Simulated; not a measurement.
VSi$_{2}$:
```
VSi2
1.0
    4.56562     0.00000     0.00000
   -2.28281     3.95394     0.00000
    0.00000     0.00000     6.36664
Si V
6 3
Direct
  0.16279   0.32558   0.00000
  0.83721   0.16279   0.66667
  0.67442   0.83721   0.33333
  0.83721   0.67442   0.00000
  0.16279   0.83721   0.66667
  0.32558   0.16279   0.33333
  0.50000   0.00000   0.00000
  0.50000   0.50000   0.66667
  0.00000   0.50000   0.33333
```

Relaxed with PBE. Special points in fractions of this cell's reciprocal vectors: Γ (0.000, 0.000, 0.000); M (0.500, 0.000, 0.000); K (0.333, 0.333, 0.000); A (0.000, 0.000, 0.500); L (0.500, 0.000, 0.500); H (0.333, 0.333, 0.500).

Problem. List the band energies nearest the Fermi level at these points for the unnamed program at the PBE level (PAW).

Solution. In eV from the Fermi level; about four levels below and three above (degenerate sets whole), none deeper than 8.9 eV; points with the same levels are listed once.

```json
[
 {"k": "Γ", "below": "-2.13 -2.13 -1.81 -1.81 -1.72", "above": "0.36 2.07 2.41 2.41"},
 {"k": "M", "below": "-1.39 -0.71 -0.57 -0.12", "above": "0.04 0.41 1.03"},
 {"k": "K", "below": "-1.37 -1.37 -1.31 -1.31 -1.18", "above": "0.15 0.15 0.29"},
 {"k": "A", "below": "-1.98 -1.98 -1.86 -1.86 -1.58", "above": "0.54 0.54 2.06"},
 {"k": "L", "below": "-1.41 -1.29 -0.46 -0.07", "above": "0.81 1.25 1.71"},
 {"k": "H", "below": "-0.45 -0.45 -0.10 -0.10", "above": "0.52 1.28 1.80 1.80"}
]
```

Space group P6_422. The workflow started from an entry of the Crystallography Open Database (COD). Whether it is the stable phase at ambient conditions was not checked. Symmetry was held in the PBE relaxation; whether a distortion lowers the energy is not shown. The workflow began spin-polarised and lost its moments.

Potentials: the later of the program's two PAW sets.
